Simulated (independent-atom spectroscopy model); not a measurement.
# X-ray reflectivity of ZnSe / Cu / Si

Model calculation of the specular X-ray reflectivity by Parratt recursion with Névot-Croce roughness and Henke factors; no beam divergence or background; θ is the grazing angle of incidence, not 2θ. Photon energy 8047.8 eV; layers from the top.

```
layer  density (g/cm³)  thickness (nm)  roughness of its top (nm)
 ZnSe             4.72              37                        0.9
   Cu             8.48            14.6                       0.35
   Si             2.33       substrate                       0.58
```

(θ (°), log₁₀ R): (0.070, -0.01), (0.090, -0.01), (0.110, -0.01), (0.130, -0.01), (0.150, -0.02), (0.170, -0.02), (0.190, -0.02), (0.210, -0.03), (0.230, -0.04), (0.250, -0.05), (0.270, -0.07), (0.290, -0.14), (0.310, -1.55), (0.330, -0.23), (0.350, -0.64), (0.370, -0.37), (0.390, -0.33), (0.410, -0.76), (0.430, -0.86), (0.450, -0.89), (0.470, -1.73), (0.490, -2.11), (0.510, -1.99), (0.530, -2.77), (0.550, -1.57), (0.570, -1.40), (0.590, -1.72), (0.610, -2.23), (0.630, -1.86), (0.650, -1.82), (0.670, -2.29), (0.690, -4.86), (0.710, -2.86), (0.730, -3.03), (0.750, -3.97), (0.770, -2.55), (0.790, -2.30), (0.810, -2.49), (0.830, -2.90), (0.850, -2.61), (0.870, -2.40), (0.890, -2.54), (0.910, -3.10), (0.930, -3.65), (0.950, -3.26), (0.970, -3.43), (0.990, -4.27), (1.010, -3.56), (1.030, -3.27), (1.050, -3.46)

The reflectivity stays below one half from 0.35° on. Away from its ends the grid shows 10 minima deeper than 0.02 in log₁₀ R, and log₁₀ R is -3.5 at 1.05°.
